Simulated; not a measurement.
The relaxed structure here is a generated cell of TiPt: the first start was made by placing the elements on the sites of a structure type, and the end was not matched to a known phase here, so it may be hypothetical.

One stationary structure of TiPt. Space group P6₃mc (No. 186). Method: PBEsol (plane waves to 420 eV, PAW, scalar-relativistic).

Space group P6₃mc (No. 186); a = 2.831 Å, b = 2.831 Å, c = 18.556 Å, α = 90.00°, β = 90.00°, γ = 120.00°

| atom | site | symmetry | x | y | z |
|---|---|---|---|---|---|
| Pt | 2a | 3m. | 0.0000 | 0.0000 | 0.4745 |
| Pt | 2b | 3m. | 0.3333 | 0.6667 | 0.2243 |
| Ti | 2a | 3m. | 0.0000 | 0.0000 | 0.3385 |
| Ti | 2b | 3m. | 0.3333 | 0.6667 | 0.0884 |

```json
{
  "volume_per_atom": "16.10 Å³",
  "band_gap": "no gap (metallic)",
  "Density of states at the Fermi level": "about 1.8 states/eV/atom (0.05 eV Fermi–Dirac broadening, 19×19×3 k-mesh)",
  "shortest_distances": "Pt–Ti 2.52 Å; Pt–Pt 2.83 Å; Ti–Ti 2.83 Å",
  "k-mesh": "19×19×3"
}
```

No spin polarisation in the result.

The run could not lose the symmetry of its start: the end is stationary, and may be a saddle point rather than a minimum.
